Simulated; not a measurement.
**Sn3SbSe: balancing the decomposition**

Method: DFT PBE, scalar-relativistic, plane waves, PAW. Settings: cutoff 420 eV, Γ-centred meshes spaced at most about 0.3 Å⁻¹, and about 0.25 Å⁻¹ or finer for metals (2π included), Gaussian smearing. No spin polarisation.

The zero of energy is the elements' standard structures at the same level; no fitted shifts are applied. The references include grey tin.

Temperature and zero-point effects are left out. Weakly bound directions are ill-defined at this level, which has no dispersion term (SnSe Pnma). These runs have no spin–orbit coupling, which can matter for Sb. The reference form of Se is held partly by dispersion forces, which this level lacks.

A trial structure of Sn3SbSe (reached from: random cell; relaxed: space group Pm-3m (No. 221), a = 5.543 Å) has a formation energy of 0.342 eV/atom. At its composition the lowest mixture among the elements and 6 reference phases computed alike (others may be missing) consists of these:

```
      phase             source  ΔE_f (eV/atom)
 Sn (solid)            element           0.000
 Sb (solid)            element          -0.002
SnSe (Pnma)  Materials Project          -0.438
```

The lowest database cell of Sb (-0.002) lies slightly below the reference, hence the non-zero entry.

Task: Write the balanced decomposition and find its energy per atom, per formula unit and per mole of formula units.

Result: Balancing Sn, Sb and Se gives Sn3SbSe → 2 Sn + Sb + SnSe. The left side holds 5 atoms, and the products take 2/5 (Sn), 1/5 (Sb) and 2/5 (SnSe) of them. The mixture therefore lies at 2/5 × (0.000) + 1/5 × (-0.002) + 2/5 × (-0.438) = -0.176 eV/atom. The reaction energy is -0.176 − (0.342) = -0.518 eV/atom. Times 5 atoms that is -2.590 eV per Sn3SbSe, and times 96.485 it is -250 kJ per mole of Sn3SbSe. Decomposition is downhill, so the trial structure is unstable against this mixture.
